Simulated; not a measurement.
Method: DFT PBE, scalar-relativistic, plane waves, PAW. Settings: cutoff 420 eV, Γ-centred meshes spaced at most about 0.3 Å⁻¹, and about 0.25 Å⁻¹ or finer for metals (2π included), Gaussian smearing. Spin is collinear.

These are static total energies at zero pressure.

**Question.** Order these relaxed structures of SrFeTe2 by energy, lowest first, with the energy over the lowest of them.
A.
(parallel moments up to 2.4 μB)
```
CELL_PARAMETERS angstrom
5.24803 0.00000 0.00000
-2.62401 4.54492 0.00000
0.00000 0.00000 5.36156
ATOMIC_POSITIONS crystal
Sr 0.00000 0.00000 0.50000
Fe 0.00000 0.00000 0.00000
Te 0.33333 0.66667 0.00000
Te 0.66667 0.33333 0.00000
```

B.
(parallel moments up to 3.4 μB)
```
CELL_PARAMETERS angstrom
4.32339 0.00000 0.00000
-2.16169 3.74417 0.00000
0.00000 0.00000 7.24640
ATOMIC_POSITIONS crystal
Sr 0.00000 0.00000 0.50000
Fe 0.00000 0.00000 0.00000
Te 0.33333 0.66667 0.20173
Te 0.66667 0.33333 0.79827
```

C.
(parallel moments up to 3.4 μB)
```
CELL_PARAMETERS angstrom
4.16459 0.00000 0.00000
-2.08229 3.60664 0.00000
0.00000 0.00000 7.86563
ATOMIC_POSITIONS crystal
Sr 0.00000 0.00000 0.50000
Fe 0.33333 0.66667 0.00000
Te 0.66667 0.33333 0.21313
Te 0.66667 0.33333 0.78687
```

**Answer.** B (0 meV/atom), C (180 meV/atom), A (771 meV/atom). Forms: B P-3m1; C P-6m2; A P6/mmm. Counting Te atoms around Fe and Sr (those within 1.25 times the shortest such distance or 1.15 times the sum of covalent radii; the shortest distance is added where it exceeds 1.18 times the sum of covalent radii): B has Sr 6, Fe 6; C has Sr 6, Fe 6; A has Sr 12 from 4.0 Å, Fe 6. A holds Te–Te nets (shortest 3.03 Å) (bonds between like non-metal atoms; other contacts aren't counted). All come from invented guesses.

These runs have no spin–orbit coupling, which can matter for Te. Another magnetic order may lie lower. Cells relaxed within their symmetry can be saddle points. Some types were kept out of the candidates beforehand, so the set may lack a known form.
